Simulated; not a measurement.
A starting guess for Li2S:

```
CELL_PARAMETERS angstrom
      0.00000     2.86150     2.86150
      2.86150     0.00000     2.86150
      2.86150     2.86150     0.00000
ATOMIC_POSITIONS crystal
  Li 0.25000 0.25000 0.25000
  Li 0.75000 0.75000 0.75000
  S  0.00000 0.00000 0.00000
```

Problem. What pressure does plane-wave PAW PBE find here?

Solution. -0.4 GPa.

Problem. Cell and atoms are relaxed under the start's symmetry. What changes?

Solution. The volume shrinks by 0.9 % and the energy changes by 0 meV/atom; space group Fm-3m. Structure at the end of this first relaxation, on a coarse k-mesh:
```
CELL_PARAMETERS angstrom
      0.00000     2.85282     2.85282
      2.85282     0.00000     2.85282
      2.85282     2.85282     0.00000
ATOMIC_POSITIONS crystal
  Li 0.25000 0.25000 0.25000
  Li 0.75000 0.75000 0.75000
  S  0.00000 0.00000 0.00000
```

The cell was relaxed with PBE under the symmetry of its start.

Potentials: the later of the program's two PAW sets.
